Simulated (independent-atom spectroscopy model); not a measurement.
Simulated: specular X-ray reflectivity by Parratt recursion with Névot-Croce roughness and Henke factors; no beam divergence or background; θ is the grazing angle of incidence, not 2θ. Photon energy 8047.8 eV (λ = 1.5406 Å).

Q: A film of Be lies on SiC (density 3.21 g/cm³, roughness 0.85 nm). What thickness, density and surface roughness give this curve?

```
θ (°)  log₁₀ R
 0.09     0.00
 0.13     0.00
 0.17     0.00
 0.21    -0.02
 0.25    -0.06
 0.29    -0.89
 0.33    -1.99
 0.37    -2.31
 0.41    -1.95
 0.45    -2.12
 0.49    -2.75
 0.53    -4.23
 0.57    -2.99
 0.61    -2.83
 0.65    -3.09
 0.69    -3.91
 0.73    -4.40
 0.77    -3.60
 0.81    -3.54
 0.85    -3.87
 0.89    -4.92
 0.93    -4.76
 0.97    -4.19
 1.01    -4.19
 1.05    -4.59
 1.09    -5.87
 1.13    -5.20
 1.17    -4.77
 1.21    -4.82
 1.25    -5.28
 1.29    -6.75
 1.33    -5.70
 1.37    -5.36
 1.41    -5.46
 1.45    -5.98
 1.49    -7.37
 1.53    -6.24
 1.57    -5.97
 1.61    -6.12
 1.65    -6.70
```

A: The curve was made with thickness 22.4 nm, density 1.78 g/cm³ and roughness 0.9 nm. In a fit the fringe spacing fixes the thickness, the fringe contrast the density (the film is lighter than the substrate, whose critical angle can dominate), and the decay at high angle the roughness. Three successive clear minima on this grid, from 1.09° to 1.49°, give λ/(2Δsin θ) ≈ 22 nm without a refraction correction.
